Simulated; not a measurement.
**Al$_{3}$Cr: which magnetic state is lowest?**

Theory: DFT r2SCAN, scalar-relativistic, plane waves, PAW.

```
CELL_PARAMETERS angstrom
-1.89942 1.89942 4.02144
1.89942 -1.89942 4.02144
1.89942 1.89942 -4.02144
ATOMIC_POSITIONS crystal
Al 0.75000 0.25000 0.50000
Al 0.25000 0.75000 0.50000
Al 0.50000 0.50000 0.00000
Cr 0.00000 0.00000 0.00000
```

- plane-wave cutoff: 500 eV
- Γ-centred k-mesh: 16×16×16
- occupation rule: Gaussian smearing, 0.1 eV
- list of starting moments (μB, in atom order): 0 0 0 3
- check for lower electronic states after the SCF: off

All runs keep this geometry, which isn't relaxed for the lowest state (largest force there 0.000 eV/Å, pressure 1.3 GPa) and needn't be a stable compound; relaxing each order would shift the differences by some 10 meV/atom, going by the pressures and a bulk modulus of about 150 GPa. A propagation vector, in units of the reciprocal vectors, doubles the cell, which takes an equally dense mesh. r2SCAN tends to overstate moments in metals, so a weak moment here may be absent in the real material. Site moments are spin moments in atom-centred spheres that scale with the neighbour distance. The states are those that the runs reached from these starts; a lower one can exist.

Starts tried: no spin; ferromagnetic; antiferromagnetic, doubled cell, propagation vector (1/2, 1/2, 1/2). Which state comes out lowest, and what are the moments?

The lowest state is antiferromagnetic, reached from the start “antiferromagnetic, doubled cell, propagation vector (1/2, 1/2, 1/2)”, with site moments (μB) Al +0.08, Cr +2.69, Al -0.08, Cr -2.69.

| start | ends | energy above lowest (meV/atom) | site moments (μB) | gap on mesh (eV) | P (GPa) |
| --- | --- | --- | --- | --- | --- |
| no spin | non-magnetic | 180 | none over 0.05 | metal | -5.7 |
| ferromagnetic | ferromagnetic | 49.1 | Al -0.09 (×2), Al -0.08, Cr +2.37 | metal | 0.2 |
| antiferromagnetic, doubled cell, propagation vector (1/2, 1/2, 1/2) | antiferromagnetic | 0.00 | Al +0.08, Cr +2.69, Al -0.08, Cr -2.69 | metal | 1.3 |

Cost: 3 runs of about 1.9 core-minutes in all, on AMD EPYC 9R45 (Zen 5) (shared hosts).